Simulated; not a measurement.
Settings compared: LuIn2Ru2

The input file (plane waves):

```yaml
crystal:
  lattice:
    - [0.0, 4.412449, 0.0]
    - [4.412449, 0.0, 0.0]
    - [2.206224, 2.206224, -5.02609]
  atoms:
    - { symbol: Lu, position: [0.0, 0.0, 0.0] }
    - { symbol: Ru, position: [0.75, 0.25, 0.5] }
    - { symbol: Ru, position: [0.25, 0.75, 0.5] }
    - { symbol: In, position: [0.278, 0.278, 0.444] }
    - { symbol: In, position: [0.722, 0.722, 0.556] }
  symmetry: { tolerance: 0.0003 }
kpoints:
  mp_grid: { grid: [5, 5, 5], shift: [0, 0, 0] }
magnetization:
  spin_polarized: false
scf:
  occupations: { method: fermi_dirac }
hamiltonian:
  pseudopotentials: { kind: paw }
  xc: pbe
basis:
  ecutwfc: 420
output:
  forces: true
  stress: true
  eigenvalues: true
```

Run with:

```bash
dft run input.yaml --threads 1 --pin off --max-ram 2560MiB --backend cpu --events-out ev --progress --plain --runs-dir out
```

Origin of the cell: a known structure type with other elements, at an estimated volume, so it need not be a known compound.

The smearing width isn't typed, so it takes its default of 0.1 eV.

Output of this run (shortened):

```
Pseudopotentials: kind: paw
Pseudopotential: Lu, paw, valence charge 25, recommended cutoff 420 eV (normal), Lu.paw
Pseudopotential: Ru, paw, valence charge 16, recommended cutoff 420 eV (normal), Ru.paw
Pseudopotential: In, paw, valence charge 13, recommended cutoff 420 eV (normal), In.paw
Functional definition: PBE
  exchange = pbe_x(kappa = kappa, mu = beta*pi^2/3)
  correlation = pbe_c(beta = beta)
Crystal: 5 atoms, lattice volume = 97.856 Å³
Basis set: ecut = 420 eV, 1929 PW (Γ), exchange–correlation on 60×60×80 points (8 copies of the dense FFT grid, shifted against one another)
Bands: 50, of which v1, the nominal top of the filled ones, is band 42 counted from 1 (41 counted from 0)
Symmetry: 16 space group operations
Space group: I4/mmm (ITA 139), of the structure as read, at distance tolerance 1.4e-3 Å
[… 7 lines left out …]
Initial density: superposition of atomic densities (neutral atoms: chi_scale 0, normalization atom), corrected by the library's trained network
Functional: x = pbe(κ = 0.804, μ = 0.219515), c = pbe(β = 0.066725)
SCF iter   1: F=—  HF=-37674.136684 eV  Δρ=1.12e-2  dr2=2.55e-1
SCF iter   2: F=—  HF=-37674.144298 eV  Δρ=1.39e-2  dr2=3.44e-1  defer=6
SCF iter   3: F=—  HF=-37674.098612 eV  Δρ=1.17e-3  dr2=1.01e-3  defer=6
SCF iter   4: F=—  HF=-37674.099552 eV  Δρ=7.57e-4  dr2=3.93e-4  defer=3
SCF iter   5: F=—  HF=-37674.099137 eV  Δρ=3.00e-4  dr2=6.60e-5  defer=3
SCF iter   6: F=—  HF=-37674.099123 eV  Δρ=6.65e-5  dr2=3.30e-6  defer=3
SCF iter   7: F=—  HF=-37674.099121 eV  Δρ=2.19e-5  dr2=4.32e-7  defer=3
SCF iter   8: F=-37674.099121 eV  HF=-37674.099121 eV  Δρ=6.06e-6  dr2=1.98e-8
SCF 1 converged in 8 iterations: F = -37674.099121 eV  dr2 = 1.98e-8
SCF converged after 8 iterations
Free energy (F): -37674.099121 eV
Harris-Foulkes:  -37674.099121 eV  (|F-HF|=1.51e-8)
Internal energy: -37674.037834 eV  (E = F + TS)
E sigma→0 (E₀):  -37674.068478 eV
Entropy (-TS):   -0.061287 eV (-12.257 meV/atom)
Fermi energy:    16.142732 eV
--- Per-component energies (eV) ---
  E_band       = -194.992741
  E_kinetic    = 1984.919108
  E_local      = -13454.420113  (includes V_loc(G=0)·N_el)
  E_nonlocal   = 2016.346829
  E_hartree    = 5458.549318
  E_xc         = -1046.345823
  E_vxc        = -956.897276  (∫ρ·V_xc dr)
  E_paw        = -22610.336643  (= ΣΔE_a)
  E_vpaw       = -702.042915  (= ΣTr[D̂ρ^β])
  E_aug_tail   = -0.000282  (compensation charges beyond the density's cutoff)
  E_ewald      = -10022.750227
  E_smearing   = -0.061287  (= −TS)
  Σ components = -37674.099121   (vs F -37674.099121, Δ=0.00e0)
--- Forces (eV/Å), atoms counted from 1 ---
  atom   1  Lu     0.000000     0.000000     0.000000
  atom   2  Ru    -0.000000     0.000000    -0.000000
  atom   3  Ru     0.000000    -0.000000     0.000000
  atom   4  In     0.000000     0.000000     6.330857
  atom   5  In    -0.000000    -0.000000    -6.330857
  max |Σ_I F_I| component: 1.78e-15 eV/Å
--- Stress (GPa, compression-positive) ---
      101.406316      -0.000000      -0.000005
       -0.000000     101.406316      -0.000005
       -0.000005      -0.000005       8.416525
  P = ⅓ Tr σ = 70.4097 GPa (704.097 kbar)
```

The same input was run again with these changes:

1. `scf.lower_state_search` default → light; `basis.xc_grid` default → 3
2. `hamiltonian.xc` pbe → revpbe
3. `scf.initial_density.chi_scale` default → 0.3; `scf.occupations.method` fermi_dirac → tetrahedron
4. `scf.convergence.dr2_threshold` default → 1.0e-20; `scf.max_iter` default → 80

```
 run        end  SCF iterations  P (GPa)  max force component (eV/Å)  moment (μB)  ΔE(σ→0) (meV/atom)
base  converged               8    70.41                       6.331            –                   0
   1  converged               8    70.41                       6.331            –                0.00
   2  converged               8    72.62                       6.450            –                   –
   3  converged              14    70.40                       6.313            –                0.18
   4  converged              26    70.41                       6.331            –                0.00
```

Energies are compared only where functional, datasets, charge and starting cell are the same.

Caveats of the base run: no moments, though an odd count or open d shells may carry them; no spin-orbit coupling, though heavy elements are present; the given cell is far from equilibrium, with atoms too close or a volume far off; the k mesh is coarse if the cell is a metal.

Run 2: forces of this functional can be a tenth off on datasets made under PBE.
Run 3: forces and stress under tetrahedra may miss the slope of the energy.

The base run took 7.2 s on 1 thread of Arm Neoverse V1, on a shared host, peak memory 0.41 GiB, from the program's own first density.
